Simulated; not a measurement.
Te₂Pt (P-3m1), relaxed with LDA (plane waves, PAW): a = 4.020 Å, b = 4.020 Å, c = 5.091 Å, α = 90.00°, β = 90.00°, γ = 120.00°.

| Property | Result |
|---|---|
| ΔH_f (eV/atom) | -0.42 |
| B₀ by P(V) fit (GPa) | 62.7 |

### Question
The same phase is relaxed and computed with PBE+D3(BJ) in the same code. What are the cell and these values now?

### Answer
a = 4.053 Å, b = 4.053 Å, c = 5.090 Å, α = 90.00°, β = 90.00°, γ = 120.00°.

* **ΔH_f (eV/atom)**: -0.39
* **B₀ by P(V) fit (GPa)**: 63.9

Te2Pt, P-3m1 (Te on 2d, Pt on 1a), is layered. LDA ran without a dispersion correction, yet it binds the layers, with c close to that of PBE+D3(BJ). All cells were relaxed under the symmetry of their starts (and spin orders); stability against distortions was not tested throughout. Named crystals with no word on spin ran without spin polarisation. Spin–orbit coupling is left out wherever it is not named.

Potentials: the earlier of the program's two PAW sets. The files were generated under PBE; for other functionals the program regenerates the frozen cores, and for LDA and PBEsol the local potential too.

The program is a plane-wave DFT code.

Formation energies count from the lowest solids of the elements computed at the same level, not from gases.
